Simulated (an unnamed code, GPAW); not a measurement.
# One calculation of SiOs, 3 ways

```xyz
2
Lattice="2.9378 0.0000 0.0000 0.0000 2.9378 0.0000 0.0000 0.0000 2.9378" Properties=species:S:1:pos:R:3 pbc="T T T"
Os    0.0000    0.0000    0.0000
Si    1.4689    1.4689    1.4689
```

The cell comes from a database or a generator and needn't be the stable form of this composition.

Alike in all runs: task equation of state; functional PBEsol; dispersion D4; k mesh 9 × 9 × 9; occupations gaussian, width 0.05 eV; no spin polarisation; no spin-orbit coupling.

| program and potentials | plane-wave cutoff (eV) | notes | equilibrium volume (Å³/atom) | bulk modulus (GPa) |
| --- | --- | --- | --- | --- |
| unnamed code, unnamed-code PAW | 420 | potentials made for PBE, which the unnamed code adapts in part | ? | ? |
| unnamed code, all-electron LAPW, scalar-relativistic | - | - | 12.47 | 325.3 |
| GPAW, PAW data sets generated for this functional | 600 | - | 12.48 | 327.4 |

Q: Estimate from the other rows what the run with the unnamed code, unnamed-code PAW gave.

A: Equilibrium volume 12.47 Å³/atom; bulk modulus 326.2 GPa. The other rows, which needn't bracket it: equilibrium volume 12.47 to 12.48; bulk modulus 325.3 to 327.4.

Wall-clock times with 2 atoms in the input: PBEsol+D4 equation of state in the unnamed code (2 runs), 11 s to 2.2 min each. They ran on one thread of various Arm Neoverse and Intel Xeon processors. The hosts were shared, and the unnamed code was a development build.
